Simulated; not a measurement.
Task: Name crystals whose computed values (plane-wave PAW PBEsol) fall in these windows: gap (eV) 0.44 to 0.61; ε∞ 2.8 to 3.8.

Result: 

```tsv
crystal	gap (eV)	ε∞
CsHgF3, cubic perovskite	0.53	3.33
```
Others may fit too.

Standing as an ambient phase not checked: CsHgF3, cubic perovskite. The cell was relaxed under the symmetry of its start. Scalar-relativistic: spin–orbit coupling is off unless named, which matters more the heavier the elements.

Potentials: the later of the program's two PAW sets.
